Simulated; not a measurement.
A starting guess for Ta:

```yaml
crystal:
  lattice:
    - [-1.65500, 1.65500, 1.65500]
    - [1.65500, -1.65500, 1.65500]
    - [1.65500, 1.65500, -1.65500]
  atoms:
    - { symbol: Ta, position: [0.00000, 0.00000, 0.00000] }
```

Problem. What pressure does DFT-PBE+D3(BJ) with PAW potentials find here?

Solution. -4.4 GPa.

Problem. Cell and atoms are relaxed under the start's symmetry. What changes?

Solution. The volume shrinks by 2.1 % and the energy changes by -5 meV/atom; space group Im-3m. Structure at the end of this first relaxation, on a 14×14×14 k-mesh:
```yaml
crystal:
  lattice:
    - [-1.64336, 1.64336, 1.64336]
    - [1.64336, -1.64336, 1.64336]
    - [1.64336, 1.64336, -1.64336]
  atoms:
    - { symbol: Ta, position: [0.00000, 0.00000, 0.00000] }
```

The cell was relaxed with PBE+D3(BJ) under the symmetry of its start. The run is not spin-polarised. The pairwise dispersion correction was not fitted to metals. Spin–orbit coupling is left out wherever it is not named.

Potentials: the earlier of the program's two PAW sets.
